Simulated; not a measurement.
A run. Input:

Input:
```yaml
crystal:
  lattice:
    - [0.0, 2.9208832509, 2.9208832509]
    - [2.9208832509, 0.0, 2.9208832509]
    - [2.9208832509, 2.9208832509, 0.0]
  atoms:
    - { symbol: Ag, position: [0.0, 0.0, 0.0] }
    - { symbol: Br, position: [0.5, 0.5, 0.5] }
kpoints:
  mp_grid: { grid: [8, 8, 8] }
basis: { xc_grid: 2 }
hamiltonian:
  xc: pbe
  pseudopotentials: { kind: paw }
scf:
  occupations: { method: gaussian, width: 0.01 }
relax:
  f_tol: 0.01
  max_steps: 60
  cell: { stress_tol: 0.008 }
output: { eigenvalues: true }
```

Output (shortened):

```
Pseudopotential: Ag, paw, valence charge 19
Pseudopotential: Br, paw, valence charge 7
Functional definition: PBE
Crystal: 2 atoms, lattice volume = 49.839 Å³
Basis set: ecut = 420 eV, 941 PW (Γ), exchange–correlation on 60×60×60 points (8 copies of the dense FFT grid, shifted against one another)
Bands: 17, of which v1, the nominal top of the filled ones, is band 13 counted from 1 (12 counted from 0)
Symmetry: 48 space group operations
Space group: Fm-3m (ITA 225), of the structure as read, at distance tolerance 3.7e-5 Å
k-points: 29 of 512
SCF iter   1: F=—  HF=-10374.364615 eV  |F-HF|=—  |Δ(HF+E_count)|=         —  Δρ=3.08e-4  dr2=3.76e-5  ethr=1.77e-3  ⟨swp⟩=5.1  Hψ=2446  notcnv=0
preconditioner: auto → none
SCF iter   2: F=—  HF=-10374.366207 eV  |F-HF|=—  |Δ(HF+E_count)|=   1.59e-3  Δρ=2.48e-4  dr2=1.77e-5  ethr=1.45e-7  ⟨swp⟩=4.1  Hψ=1645  notcnv=0
SCF iter   3: F=—  HF=-10374.366222 eV  |F-HF|=—  |Δ(HF+E_count)|=   1.54e-5  Δρ=9.49e-5  dr2=2.43e-6  ethr=6.79e-8  ⟨swp⟩=2.0  Hψ=838  notcnv=0
SCF iter   4: F=—  HF=-10374.366230 eV  |F-HF|=—  |Δ(HF+E_count)|=   7.17e-6  Δρ=4.23e-5  dr2=4.96e-7  ethr=9.36e-9  ⟨swp⟩=2.0  Hψ=712  notcnv=0
iter 5 did not close the SCF: its close was put off for the readings that it lacked (scf_convergence_deferred on its scf_iter line)
SCF iter   5: F=-10374.366232 eV  HF=-10374.366232 eV  |F-HF|=8.03e-8  |Δ(HF+E_count)|=   2.04e-6  Δρ=1.09e-5  dr2=3.83e-8  ethr=1.91e-9  ⟨swp⟩=2.0  Hψ=754  notcnv=0
SCF iter   6: F=-10374.366232 eV  HF=-10374.366232 eV  |F-HF|=1.92e-9  |Δ(HF+E_count)|=   1.03e-7  Δρ=2.55e-6  dr2=2.33e-9  ethr=1.47e-10  ⟨swp⟩=2.0  Hψ=1725  notcnv=0
SCF 1 converged in 6 iterations: F = -10374.366232 eV  dr2 = 2.33e-9
relax step   1: F+E_penalty+E_count = -10374.36623172 eV  Δ(F+E_penalty+E_count) = +0.000e0 eV  max|allowed force component| = 0.0 eV/Å  Δτ_max = 0.0000 Å  P = -0.016 GPa  Ω = 49.839 Å³  (6 SCF iters, dr2 threshold 1.00e-7 eV, accepted)
Crystal: 2 atoms, lattice volume = 49.817 Å³
iter 1 solved again at ethr=9.85e-10 eV; its pass at ethr=3.10e-3 eV (dr2=2.56e-7 eV) is discarded
SCF iter   1: F=—  HF=-10374.366239 eV  |F-HF|=—  |Δ(HF+E_count)|=         —  Δρ=9.47e-6  dr2=9.57e-8  ethr=9.85e-10  ⟨swp⟩=2.1  Hψ=2919  notcnv=0
preconditioner: auto → none
SCF iter   2: F=—  HF=-10374.366238 eV  |F-HF|=—  |Δ(HF+E_count)|=   1.42e-6  Δρ=7.44e-6  dr2=1.79e-8  ethr=3.68e-10  ⟨swp⟩=2.0  Hψ=696  notcnv=0
SCF iter   3: F=—  HF=-10374.366238 eV  |F-HF|=—  |Δ(HF+E_count)|=   3.26e-9  Δρ=1.90e-6  dr2=2.07e-9  ethr=6.89e-11  ⟨swp⟩=2.4  Hψ=828  notcnv=0
SCF iter   4: F=-10374.366238 eV  HF=-10374.366238 eV  |F-HF|=5.46e-11  |Δ(HF+E_count)|=  2.75e-10  Δρ=9.39e-7  dr2=2.85e-10  ethr=2.56e-12  ⟨swp⟩=4.9  Hψ=1824  notcnv=0
SCF 2 converged in 4 iterations: F = -10374.366238 eV  dr2 = 2.85e-10
relax step   2: F+E_penalty+E_count = -10374.36623774 eV  Δ(F+E_penalty+E_count) = -6.013e-6 eV  max|allowed force component| = 0.0 eV/Å  Δτ_max = 0.0000 Å  P = +0.001 GPa  Ω = 49.817 Å³  energy of the carried Pulay correction = +4.930e-6 eV  (4 SCF iters, …
Crystal: 2 atoms, lattice volume = 49.817 Å³
iter 1 solved again at ethr=2.53e-8 eV; its pass at ethr=3.10e-3 eV (dr2=6.59e-6 eV) is discarded
SCF iter   1: F=—  HF=-10374.366225 eV  |F-HF|=—  |Δ(HF+E_count)|=         —  Δρ=9.23e-7  dr2=2.54e-10  ethr=2.53e-8  ⟨swp⟩=4.2  Hψ=4270  notcnv=0
preconditioner: auto → none
SCF iter   2: F=—  HF=-10374.366238 eV  |F-HF|=—  |Δ(HF+E_count)|=   1.30e-5  Δρ=3.47e-7  dr2=6.73e-11  ethr=9.75e-13 (applied; sched 1.00e-12)  ⟨swp⟩=3.5  Hψ=1201  notcnv=0
SCF iter   3: F=—  HF=-10374.366238 eV  |F-HF|=—  |Δ(HF+E_count)|=  3.46e-11  Δρ=2.59e-7  dr2=2.65e-11  ethr=2.59e-13 (applied; sched 1.00e-12)  ⟨swp⟩=2.0  Hψ=724  notcnv=0
SCF iter   4: F=-10374.366238 eV  HF=-10374.366238 eV  |F-HF|=3.64e-12  |Δ(HF+E_count)|=  1.82e-12  Δρ=3.78e-8  dr2=3.76e-13  ethr=1.00e-12  ⟨swp⟩=4.0  Hψ=2336  notcnv=0
SCF 3 converged in 4 iterations: F = -10374.366238 eV  dr2 = 3.76e-13
relax step   3: F+E_penalty+E_count = -10374.36623774 eV  Δ(F+E_penalty+E_count) = -5.457e-11 eV  max|allowed force component| = 0.0 eV/Å  Δτ_max = 0.0000 Å  P = +0.001 GPa  Ω = 49.817 Å³  stress off target by 6.29e-4 GPa  SCF on the basis re-selected at this …
basis re-selected at this cell: Δ(F+E_penalty+E_count) = -5.457e-11 eV, ΔP = +0.000 GPa vs the last step
the relaxation is at rest under the 48 symmetry operations that the run kept from its start: a minimum is not shown …
SCF converged after 4 iterations
Stability not checked: this state was not tested for a lower state beside it, because too few of the mixer's solves of this state at the end of the SCF gave a …
Free energy (F): -10374.366238 eV
Harris-Foulkes:  -10374.366238 eV  (|F-HF|=3.64e-12)
Internal energy: -10374.366238 eV  (E = F + TS)
E sigma→0 (E₀):  -10374.366238 eV
Fermi energy:    7.696548 eV
--- Per-component energies (eV) ---
  E_band       = -378.534657
  E_kinetic    = 660.786685
  E_local      = -3401.378027  (includes V_loc(G=0)·N_el)
  E_nonlocal   = 153.923296
  E_hartree    = 1485.921697
  E_xc         = -447.009629
  E_vxc        = -335.318228  (∫ρ·V_xc dr)
  E_paw        = -6152.166226  (= ΣΔE_a)
  E_vpaw       = -428.392081  (= ΣTr[D̂ρ^β])
  E_aug_tail   = 0.000310  (compensation charges beyond the density's cutoff)
  E_ewald      = -2674.444344
  E_smearing   =  0.000000  (= −TS)
  E_closure    =  0.000000  (closes the sum)
  Σ components = -10374.366238   (vs F -10374.366238, Δ=0.00e0)
  [band-id]    e_kinetic+e_local+e_nonlocal+2·e_hartree+e_vxc+e_vpaw+e_augmentation_tail = -378.534650   (vs E_band -378.534657, Δ=6.66e-6)
--- Forces (eV/Å), atoms counted from 1 ---
  atom   1  Ag     0.00000000     0.00000000     0.00000000
  atom   2  Br     0.00000000     0.00000000     0.00000000
  max |Σ_I F_I| component: 0.0 eV/Å
--- Stress (GPa, compression-positive) ---
        0.000629       0.000000       0.000000
        0.000000       0.000629       0.000000
        0.000000       0.000000       0.000629
  P = ⅓ Tr σ = 0.0006 GPa (0.006 kbar)
--- Band table (eV; the first three rows and the last of 29) ---
  k-point 0: bands = ["-82.5727", "-46.1031", "-46.1031", "-46.1031", "-7.4037", "4.7651", "4.7651", "4.7660", "4.7660", "4.7660", "5.6025", "5.6025", "5.6025", "8.0405", "17.2893", "17.2893", "17.2893"]
  k-point 1: bands = ["-82.5727", "-46.1033", "-46.1032", "-46.1032", "-7.3512", "4.4043", "4.4043", "4.4559", "4.8037", "4.8037", "5.2537", "6.0241", "6.0241", "8.8503", "15.9676", "16.8910", "16.8910"]
  k-point 2: bands = ["-82.5726", "-46.1038", "-46.1032", "-46.1032", "-7.2197", "3.5331", "3.9293", "3.9293", "4.8968", "4.8968", "5.2092", "6.6573", "6.6573", "10.1760", "14.5098", "15.6035", "15.6035"]
  k-point 28: bands = ["-82.5726", "-46.1040", "-46.1040", "-46.1036", "-6.9649", "3.4767", "3.7457", "3.7457", "5.1215", "5.1261", "5.2324", "5.2324", "5.9620", "11.0669", "14.4856", "15.0182", "15.0182"]
--- Relaxed structure (2 steps of the walk, 2 accepted, 1 SCFs on fresh bases) ---
  F+E_penalty+E_count = -10374.36623774 eV   max|allowed force component| = 0.0 eV/Å   (the final SCF, on the basis selected at the relaxed cell)
  cell:  # Å, volume = 49.8174 Å³
    - [0.0, 2.9204542439943153, 2.9204542439943153]
    - [2.9204542439943153, 0.0, 2.9204542439943153]
    - [2.9204542439943153, 2.9204542439943153, 0.0]
  atoms:
    - { symbol: Ag, position: [0.0, 0.0, 0.0] }
    - { symbol: Br, position: [0.49999999999999994, 0.49999999999999994, 0.49999999999999994] }
```

Cost: about 4 core-seconds (a rough figure) on shared cores.

The PBE relaxation kept the symmetry of its start. No spin polarisation was allowed. Spin–orbit coupling is left out wherever it is not named.

Potentials: the later of the program's two PAW sets.

The program is a plane-wave DFT code.
